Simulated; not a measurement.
The cell whose phonons are given is a generated cell of As: the first start was made by placing the elements on the sites of a structure type, and the end was not matched to a known phase here, so it may be hypothetical. Known forms of As include space group No. 166.

Phonons of a relaxed structure of As by density-functional perturbation theory (low response-accuracy setting, no LO–TO term) at Γ and zone-boundary points with q components 0 or ½ of the primitive reciprocal vectors. Computed with PBEsol (plane waves to 420 eV, PAW, scalar-relativistic). Γ-centred k-mesh 18×18×18, Fermi–Dirac smearing 0.05 eV. The values are rounded to 5 cm⁻¹; in metals and narrow-gap cells they move by 10 % and more with mesh and smearing.

```yaml
crystal:
  lattice:
    - [2.68971, 0.00000, 0.00000]
    - [0.00000, 2.68971, 0.00000]
    - [0.00000, 0.00000, 2.68971]
  atoms:
    - { symbol: As, position: [0.50000, 0.50000, 0.50000] }
```

Space group Pm-3m (No. 221), AFLOW prototype A_cP1_221_a (A_h).

| q | wavenumbers (cm⁻¹; i marks imaginary) |
|---|---|
| Γ | 0 (×3) |
| X (½, 0, 0) | 65 (×2), 75 |
| M (½, ½, 0) | 90, 95 (×2) |
| R (½, ½, ½) | 195i (×3) |

It is dynamically unstable: imaginary modes at R (½, ½, ½) (195i cm⁻¹).

Following the mode at R (½, ½, ½) (one member of a degenerate set): The pattern moves As by 1.00 (largest amplitude of each element, relative to the largest of all) and lowers the symmetry to I4/mmm (No. 139) in a cell of 2 atoms. On relaxation it does not go back: it reaches I4/mmm (No. 139), 0.05 eV/atom below the parent; volume +4.2 %.

```cif
data_As4
_chemical_formula_sum 'As4'
_space_group_name_H-M_alt 'I4/mmm'
_space_group_IT_number 139
_space_group_name_Hall '-I 4 2'
_cell_length_a 3.83112
_cell_length_b 3.83112
_cell_length_c 5.52457
_cell_angle_alpha 90.000
_cell_angle_beta 90.000
_cell_angle_gamma 90.000
loop_
_atom_site_label
_atom_site_type_symbol
_atom_site_symmetry_multiplicity
_atom_site_Wyckoff_symbol
_atom_site_fract_x
_atom_site_fract_y
_atom_site_fract_z
_atom_site_occupancy
As1 As 4 e 0.00000 0.00000 0.27791 1
```
(The calculation used a cell of 2 atoms; values per cell refer to that cell.)

No spin polarisation in the result.
